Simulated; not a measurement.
Input file for the program:

Input:
```yaml
crystal:
  lattice:
    - [3.5566476206, 0.0, 0.0]
    - [-1.7783238103, 3.0801471918, 0.0]
    - [0.0, 0.0, 15.3367170014]
  atoms:
    - { symbol: Te, position: [0.3333333333, 0.6666666667, 0.6321066539] }
    - { symbol: Te, position: [0.6666666667, 0.3333333333, 0.3678933461] }
    - { symbol: Te, position: [0.6666666667, 0.3333333333, 0.1321066539] }
    - { symbol: Te, position: [0.3333333333, 0.6666666667, 0.8678933461] }
    - { symbol: Mo, position: [0.3333333333, 0.6666666667, 0.25] }
    - { symbol: Mo, position: [0.6666666667, 0.3333333333, 0.75] }
kpoints:
  mp_grid: { grid: [9, 9, 2] }
  band_path:
    path:
      - [[0.0, 0.0, 0.0], [0.5, 0.0, 0.0], [0.3333333333, 0.3333333333, 0.0], [0.0, 0.0, 0.0], [0.0, 0.0, 0.5], [0.5, 0.0, 0.5], [0.3333333333, 0.3333333333, 0.5], [0.0, 0.0, 0.5]]  # Γ-M-K-Γ-A-L-H-A
      - [[0.5, 0.0, 0.5], [0.5, 0.0, 0.0]]  # L-M
      - [[0.3333333333, 0.3333333333, 0.5], [0.3333333333, 0.3333333333, 0.0]]  # H-K
      - [VBM, CBM]
    npoints: 12
basis: { xc_grid: 2 }
hamiltonian:
  xc: pbe
  pseudopotentials: { paw: { folder: ./paw }, kind: paw }
scf:
  n_extra_bands: 12
  convergence: { dr2_threshold: 0.0000000001 }
  occupations: { method: fixed }
checkpoint: { write: static.run }
output:
  forces: true
  stress: true
  eigenvalues: true
  cutoff_correction: 700 eV
  dos:
    e_range: [-15.0, 12.0]
    de: 0.05
    nscf_kmesh: { grid: [14, 14, 3] }
    projected: { site_lists: { cell: [Mo, Te] } }
```

Output (shortened):

```
Pseudopotential: Te, paw, valence charge 16
Pseudopotential: Mo, paw, valence charge 14
Functional definition: PBE
Crystal: 6 atoms, lattice volume = 168.014 Å³
Basis set: ecut = 420 eV, 3237 PW (Γ), exchange–correlation on 48×48×216 points (8 copies of the dense FFT grid, shifted against one another)
Bands: 58, of which v1, the nominal top of the filled ones, is band 46 counted from 1 (45 counted from 0)
Symmetry: 24 space group operations
Space group: P63/mmc (ITA 194), of the structure as read, at distance tolerance 5.5e-5 Å
k-points: 24 of 162
SCF iter   1: F=—  HF=-37835.479084 eV  |F-HF|=—  |Δ(HF+E_count)|=         —  Δρ=5.35e-2  dr2=7.19e0  ethr=3.10e-3  ⟨swp⟩=5.0  Hψ=4501  notcnv=0  defer=199
preconditioner: auto → Resta (q_TF=auto, 2.468 Å⁻¹)
SCF iter   2: F=—  HF=-37834.392167 eV  |F-HF|=—  |Δ(HF+E_count)|=    1.09e0  Δρ=2.28e-2  dr2=3.57e0  ethr=3.10e-3  ⟨swp⟩=3.0  Hψ=2428  notcnv=0  defer=211
SCF iter   3: F=—  HF=-37834.040746 eV  |F-HF|=—  |Δ(HF+E_count)|=   3.51e-1  Δρ=1.41e-2  dr2=4.59e-1  ethr=3.10e-3  ⟨swp⟩=2.0  Hψ=1565  notcnv=0  defer=196
SCF iter   4: F=—  HF=-37833.935138 eV  |F-HF|=—  |Δ(HF+E_count)|=   1.06e-1  Δρ=2.28e-3  dr2=1.35e-2  ethr=4.99e-4  ⟨swp⟩=2.2  Hψ=1926  notcnv=0  defer=217
SCF iter   5: F=—  HF=-37833.936327 eV  |F-HF|=—  |Δ(HF+E_count)|=   1.19e-3  Δρ=7.72e-4  dr2=1.76e-3  ethr=1.47e-5  ⟨swp⟩=2.2  Hψ=1791  notcnv=0  defer=237
SCF iter   6: F=—  HF=-37833.936799 eV  |F-HF|=—  |Δ(HF+E_count)|=   4.71e-4  Δρ=2.52e-4  dr2=2.19e-4  ethr=1.92e-6  ⟨swp⟩=2.0  Hψ=1746  notcnv=0  defer=237
SCF iter   7: F=—  HF=-37833.936937 eV  |F-HF|=—  |Δ(HF+E_count)|=   1.38e-4  Δρ=7.15e-5  dr2=1.40e-5  ethr=2.38e-7  ⟨swp⟩=2.0  Hψ=1640  notcnv=0  defer=203
SCF iter   8: F=—  HF=-37833.936973 eV  |F-HF|=—  |Δ(HF+E_count)|=   3.64e-5  Δρ=2.44e-5  dr2=1.50e-6  ethr=1.53e-8  ⟨swp⟩=2.4  Hψ=1973  notcnv=0  defer=120
SCF iter  13: F=-37833.936972 eV  HF=-37833.936972 eV  |F-HF|=7.28e-12  |Δ(HF+E_count)|=  2.18e-11  Δρ=5.44e-8  dr2=6.20e-12  ethr=1.00e-12  ⟨swp⟩=4.0  Hψ=3483  notcnv=0
SCF 1 converged in 13 iterations: F = -37833.936972 eV  dr2 = 6.20e-12
NSCF: frozen V_eff on 28 k-points
NSCF: frozen V_eff on 28 k-points
NSCF: frozen V_eff on 28 k-points
NSCF: frozen V_eff on 28 k-points
NSCF: frozen V_eff on 21 k-points
NSCF: frozen V_eff on 3 k-points
NSCF: frozen V_eff on 16 k-points
NSCF: frozen V_eff on 6 k-points
NSCF: frozen V_eff on 16 k-points
NSCF: frozen V_eff on 3 k-points
NSCF: frozen V_eff on 13 k-points
NSCF: frozen V_eff on 3 k-points
NSCF: frozen V_eff on 13 k-points
NSCF: frozen V_eff on 7 k-points
NSCF: frozen V_eff on 7 k-points
NSCF: frozen V_eff on 124 k-points
NSCF: frozen V_eff on 48 k-points
SCF converged after 13 iterations
Free energy (F): -37833.936972 eV
Harris-Foulkes:  -37833.936972 eV  (|F-HF|=7.28e-12)
Internal energy: -37833.936972 eV  (E = F + TS)
E sigma→0 (E₀):  -37833.936972 eV
Estimated correction to a cutoff of 700 eV: -0.007026 eV
Fermi energy:    10.475184 eV
--- Per-component energies (eV) ---
  E_band       = -1312.961457
  E_kinetic    = 1532.383034
  E_local      = -10707.385624  (includes V_loc(G=0)·N_el)
  E_nonlocal   = 564.677463
  E_hartree    = 5025.434635
  E_xc         = -840.692716
  E_vxc        = -845.134901  (∫ρ·V_xc dr)
  E_paw        = -25112.022085  (= ΣΔE_a)
  E_vpaw       = -1908.371059  (= ΣTr[D̂ρ^β])
  E_aug_tail   = 0.000454  (compensation charges beyond the density's cutoff)
  E_ewald      = -8296.332133
  E_smearing   =  0.000000  (= −TS)
  E_closure    =  0.000000  (closes the sum)
  Σ components = -37833.936972   (vs F -37833.936972, Δ=0.00e0)
  [band-id]    e_kinetic+e_local+e_nonlocal+2·e_hartree+e_vxc+e_vpaw+e_augmentation_tail = -1312.961364   (vs E_band -1312.961457, Δ=9.26e-5)
--- Forces (eV/Å), atoms counted from 1 ---
  atom   1  Te     0.00000000     0.00000000     0.00000844
  atom   2  Te     0.00000000     0.00000000    -0.00000844
  atom   3  Te     0.00000000     0.00000000     0.00000844
  atom   4  Te     0.00000000     0.00000000    -0.00000844
  atom   5  Mo     0.00000000     0.00000000     0.00000000
  atom   6  Mo     0.00000000     0.00000000     0.00000000
  max |Σ_I F_I| component: 1.16e-18 eV/Å
--- Stress (GPa, compression-positive) ---
        0.000076       0.000000       0.000000
        0.000000       0.000076       0.000000
        0.000000       0.000000       0.000332
  P = ⅓ Tr σ = 0.0002 GPa (0.002 kbar)
--- Band table (eV; the first three rows and the last of 24) ---
  k-point 0: bands = ["-50.2595", "-50.2595", "-26.0751", "-26.0751", "-26.0751", "-26.0751", "-26.0648", "-26.0648", "-26.0648", "-26.0648", "-26.0081", "-26.0081", "-26.0079", "-26.0079", "-25.9976", "-25.9976", "-25.9975", "-25.9975", "-25.9849", …
  k-point 1: bands = ["-50.2595", "-50.2595", "-26.0751", "-26.0751", "-26.0751", "-26.0751", "-26.0648", "-26.0648", "-26.0648", "-26.0648", "-26.0080", "-26.0080", "-26.0080", "-26.0080", "-25.9976", "-25.9976", "-25.9976", "-25.9976", "-25.9848", …
  k-point 2: bands = ["-50.2586", "-50.2586", "-26.0740", "-26.0739", "-26.0726", "-26.0726", "-26.0665", "-26.0665", "-26.0627", "-26.0627", "-26.0090", "-26.0089", "-26.0085", "-26.0084", "-26.0006", "-26.0005", "-25.9978", "-25.9977", "-25.9840", …
  k-point 23: bands = ["-50.2507", "-50.2507", "-26.0776", "-26.0776", "-26.0584", "-26.0584", "-26.0543", "-26.0543", "-26.0538", "-26.0538", "-26.0262", "-26.0262", "-26.0157", "-26.0157", "-26.0027", "-26.0027", "-26.0026", "-26.0026", "-25.9784", …
```

Cost: about 80 core-seconds (a rough figure) on shared cores.

Space group P6_3/mmc. Symmetry was held in the PBE relaxation. The run is not spin-polarised. A crystal of weakly bound layers computed without a dispersion correction: the cell and the soft elastic constants depend strongly on that. Spin–orbit coupling is left out wherever it is not named.

Potentials: the earlier of the program's two PAW sets.

The program is a plane-wave DFT code.
